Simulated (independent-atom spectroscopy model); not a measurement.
## LiPd₇: microprobe k-ratios

Material: LiPd₇, density 10.638 g/cm³ (from a DFT-relaxed cell). k-ratios are calculated against notional pure-element standards by Monte Carlo with 8000 tracks; absorption is included, secondary fluorescence is not, and H to Be give no line.

Beam 10 keV at normal incidence, take-off angle 40°.

```tsv
line	mass share (%)	k-ratio	k / mass fraction	escaping fraction	mean depth (nm)
Pd Lα	99.1	0.981	0.99	0.94	75
```

Run: 0.25 s of CPU time on 1 thread of Intel(R) Xeon(R) Processor @ 2.60GHz (shared host), peak memory 0.87 GiB. The time includes the standards where they had not yet been cached.
